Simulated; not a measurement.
MgS:
```
CELL_PARAMETERS angstrom
      4.03100     0.00000     0.00000
     -2.01550     3.49095     0.00000
      0.00000     0.00000     6.44903
ATOMIC_POSITIONS crystal
  Mg 0.66667 0.33333 0.00315
  Mg 0.33333 0.66667 0.50315
  S  0.66667 0.33333 0.62205
  S  0.33333 0.66667 0.12205
```

Relaxed with HSE06. Special points in fractions of this cell's reciprocal vectors: Γ (0.000, 0.000, 0.000); M (0.500, 0.000, 0.000); K (0.333, 0.333, 0.000); A (0.000, 0.000, 0.500); L (0.500, 0.000, 0.500); H (0.333, 0.333, 0.500).

Problem. List the band energies nearest the valence-band maximum at these points for DFT-HSE06 with PAW potentials.

Solution. In eV from the valence-band maximum; about four levels below and three above (degenerate sets whole), none deeper than 8.9 eV; points with the same levels are listed once.

```tsv
k	below	above
Γ	-0.58 -0.58 -0.13 -0.13 0.00	4.53 5.84 8.73 8.73
M	-2.02 -1.31 -0.98 -0.48	5.81 6.27 6.96
K	-2.42 -2.42 -1.44 -1.43 -1.43	5.87 8.18 8.60 8.60
A	-0.36 -0.36 -0.36 -0.36	6.06 6.06 8.85 8.85
L	-0.93 -0.93 -0.86 -0.86	5.70 5.70 7.47 7.47
H	-2.11 -2.11 -0.56 -0.56	6.93 6.93 7.49 7.49
```

Space group P6_3mc (wurtzite). A made-up cell: these elements were put on the sites of a structure type; the Crystallography Open Database copy checked does not list it. COD files the formula under space group No. 225, so this cell is another polymorph or a model. Its standing as an ambient phase is unchecked. Symmetry was held in the HSE06 relaxation; whether a distortion lowers the energy is not shown. The hybrid was solved on a coarse mesh, the path and, where they were found, the r²SCAN edge points; its band edges are the extreme levels among these.

Potentials: the later of the program's two PAW sets.
